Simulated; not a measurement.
# Bi2Se3, one structure, two calculations

Cell: a structure deposited in the COD whose atoms were relaxed with PBE, the cell held.

```
Bi Se
1.0
     2.07150    1.19598    9.54533
    -2.07150    1.19598    9.54533
     0.00000   -2.39196    9.54533
Bi Se
2 3
Direct
  0.40061 0.40061 0.40061
  0.59939 0.59939 0.59939
  0.00000 0.00000 0.00000
  0.21115 0.21115 0.21115
  0.78885 0.78885 0.78885
```

Atom numbers follow the list; atoms alike are taken as one site, whose name carries the number of the first.

First run. The numbers come from a DFT calculation (PBE, plane waves and PAW, scalar-relativistic, 420 eV cutoff, Γ-centred 9×9×9 k-points, Fermi–Dirac smearing 0.02 eV).

```
site  atom  V_zz (10²¹ V/m²)     η
  Bi     1              0.67  0.00
 Se3     3              7.30  0.00
 Se4     4             -1.25  0.00
```

Second run. The same atoms and settings, except that the functional is r2SCAN and the cutoff is 500 eV.

Question: Given the first result, estimate the second.

Answer: 

| site | atom | V_zz | η | change of V_zz |
| --- | --- | --- | --- | --- |
| Bi | 1 | 1.31 | 0.00 | +0.64 |
| Se3 | 3 | 7.32 | 0.00 | +0.02 |
| Se4 | 4 | -2.02 | 0.00 | -0.77 |

The largest change of V_zz is on Se4, from -1.25 to -2.02. In per cent, |V_zz| changes by +96 on Bi, 0 to +61 on Se (all sites that start above 0.5).

Spin–orbit coupling is left out, which by the program's warning shifts gradients at and beside heavy atoms such as Bi by some per cent, and by up to a factor of two.
For the first run: With a gap of 0.2 eV on this mesh, small gradients can still move by 0.1 × 10²¹ V/m² or more as the k-mesh gets denser.
For the second run: With a gap of 0.5 eV on this mesh, the gradients can still move by some per cent as the k-mesh gets denser.

Timing: of two timed runs behind this (inputs of 5 atoms), the shorter took 20 s of wall time and the longer 24 s, on 4 threads of Intel Xeon Platinum 8259CL (Skylake/Cascade Lake). Launch command: `dft run input.yaml --threads 4 --pin off --max-ram 10240MiB --backend cpu --events-out ev --progress --plain --runs-dir out`. The hosts were shared, so the times are rough. The program was a development build.
